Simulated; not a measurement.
## Formation energy of Pa2Ge in the antifluorite structure

The computed numbers are results of LDA, scalar-relativistic (collinear spin) in a plane-wave PAW code at 420 eV, 8×8×8 k-mesh, Gaussian smearing of 0.05 eV. The datasets are the program's generated set soft_2.

The cell came from substitution into a structure type; whether the compound takes it is for experiment to say.

Symmetry: Fm-3m, No. 225, cubic system. The conventional cell has a = 6.613 Å, b = 6.613 Å, c = 6.613 Å, α = 90.00°, β = 90.00°, γ = 90.00°. Pa (site symmetry -43m) is surrounded by 4 Ge at 2.86 Å. Ge (site symmetry m-3m) has 8 Pa at 2.86 Å as nearest neighbours. (Neighbours are counted to 15 % beyond the shortest distance.)

The elements were computed in their standard states with the same datasets, cutoff and functional (metals past bismuth relaxed, though not below 94.5 % of their measured volumes, the rest of the way estimated from pressure and bulk modulus). Total energies depend on the potentials used, so only differences within one code and one set of settings carry meaning.

Energy of the relaxed cell (3 atoms, smearing extrapolated to zero): -30772.845 eV. Elements, in eV/atom: Pa -13278.857, Ge -4215.720.

Question: What is the formation energy?

Answer: [-30772.845 − (2 × -13278.857 + 1 × -4215.720)] / 3 = 0.20 eV/atom, or 19 kJ per mole of atoms.

The value is for 0 K, without zero-point energy. A positive value means that this structure is unstable even against the elements at this level.

For elements this heavy, spin–orbit coupling would shift levels and gaps; it isn't included here. The starting moments died out; a magnetic state reached from other starts isn't excluded.

Time and hardware: 5 of the runs behind this (inputs of 3 atoms) took 9.3 to 20 s of wall time each (median 10 s), on 4 threads (processor not recorded). The program was a development build.
